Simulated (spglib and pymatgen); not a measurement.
This cell was written in a non-standard basis with a shifted origin.

```cif
data_In12Ru4
_chemical_formula_sum 'In12 Ru4'
_space_group_name_H-M_alt 'P 1'
_space_group_IT_number 1
_cell_length_a 7.31361
_cell_length_b 9.93997
_cell_length_c 7.02862
_cell_angle_alpha 135.000
_cell_angle_beta 90.000
_cell_angle_gamma 90.000
loop_
_space_group_symop_operation_xyz
  'x, y, z'
loop_
_atom_site_label
_atom_site_type_symbol
_atom_site_fract_x
_atom_site_fract_y
_atom_site_fract_z
_atom_site_occupancy
In1 In 0.14612 0.05329 0.63018 1
In2 In 0.40962 0.89801 0.13018 1
In3 In 0.14612 0.74273 0.63018 1
In4 In 0.67312 0.05329 0.63018 1
In5 In 0.67312 0.74273 0.63018 1
In6 In 0.90962 0.39801 0.13018 1
In7 In 0.90962 0.89801 0.13018 1
In8 In 0.40962 0.39801 0.13018 1
In9 In 0.17312 0.55329 0.94074 1
In10 In 0.64612 0.55329 0.94074 1
In11 In 0.64612 0.24273 0.31962 1
In12 In 0.17312 0.24273 0.31962 1
Ru1 Ru 0.90962 0.74211 0.31838 1
Ru2 Ru 0.40962 0.24211 0.63018 1
Ru3 Ru 0.90962 0.05391 0.94198 1
Ru4 Ru 0.40962 0.55391 0.63018 1
```

**Question.** What is the symmetry of this crystal? Give space group, standard cell and sites.

**Answer.** Tetragonal, point group 4/mmm, Pearson symbol tP16; the primitive cell holds 16 atoms. Sites, in one of the equivalent choices of origin:

Space group P4₂/mnm (No. 136); a = 7.029 Å, b = 7.029 Å, c = 7.314 Å, α = 90.00°, β = 90.00°, γ = 90.00°

```json
[
 {"atom": "In", "site": "8j", "symmetry": "..m", "x": "0.1553", "y": "0.1553", "z": "0.2635"},
 {"atom": "In", "site": "4c", "symmetry": "2/m..", "x": "0.0000", "y": "0.5000", "z": "0.0000"},
 {"atom": "Ru", "site": "4f", "symmetry": "m.2m", "x": "0.3441", "y": "0.3441", "z": "0.0000"}
]
```

Structure: Materials Project mp-607450, relaxed with DFT. By spglib and pymatgen, symprec 0.01 Å.
